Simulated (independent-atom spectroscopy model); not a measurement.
## X-ray reflectivity of ZnO / In₂O₃ / SiC

Calculated: specular X-ray reflectivity by Parratt recursion with Névot-Croce roughness and Henke factors; no beam divergence or background; θ is the grazing angle of incidence, not 2θ. Photon energy 10000 eV; layers from the top.

| layer | density (g/cm³) | thickness (nm) | roughness of its top (nm) |
| --- | --- | --- | --- |
| ZnO | 5.26 | 3.99 | 0.11 |
| In₂O₃ | 6.54 | 4.01 | 0.53 |
| SiC | 3.21 | substrate | 0.82 |

(θ (°), log₁₀ R): (0.100, -0.03), (0.150, -0.06), (0.200, -0.10), (0.250, -0.43), (0.300, -0.74), (0.350, -1.13), (0.400, -1.63), (0.450, -2.32), (0.500, -3.38), (0.550, -3.03), (0.600, -2.68), (0.650, -2.59), (0.700, -2.64), (0.750, -2.78), (0.800, -2.98), (0.850, -3.22), (0.900, -3.43), (0.950, -3.55), (1.000, -3.57), (1.050, -3.59), (1.100, -3.65), (1.150, -3.76), (1.200, -3.91), (1.250, -4.10), (1.300, -4.26), (1.350, -4.35), (1.400, -4.36), (1.450, -4.35), (1.500, -4.34), (1.550, -4.35), (1.600, -4.39), (1.650, -4.45), (1.700, -4.51), (1.750, -4.58), (1.800, -4.64), (1.850, -4.69), (1.900, -4.75), (1.950, -4.81), (2.000, -4.87), (2.050, -4.93), (2.100, -4.99), (2.150, -5.04), (2.200, -5.09), (2.250, -5.13), (2.300, -5.16), (2.350, -5.19), (2.400, -5.22), (2.450, -5.26), (2.500, -5.29), (2.550, -5.33)

The reflectivity stays below one half from 0.25° on. Away from its ends the grid shows 2 minima deeper than 0.02 in log₁₀ R, and log₁₀ R is -5.3 at 2.55°.
